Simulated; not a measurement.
Here is the system:

AgBr:
```
AgBr
1.0
    0.00000     2.83716     2.83716
    2.83716     0.00000     2.83716
    2.83716     2.83716     0.00000
Ag Br
1 1
Direct
  0.50000   0.50000   0.50000
  0.00000   0.00000   0.00000
```

This is the PBEsol-relaxed structure.

**Question.** All from PBEsol in a plane-wave PAW code, unless another level is named. Give the electronic dielectric constant ε∞ (DFPT).

**Answer.** 6.55.

**Question.** Give the Born charges (a third of the trace).

**Answer.** Ag +1.51, Br -1.51 e.

Space group Fm-3m (rock salt). The PBEsol relaxation kept the symmetry of its start. The run is not spin-polarised. Spin–orbit coupling is left out wherever it is not named.

Potentials: the later of the program's two PAW sets.
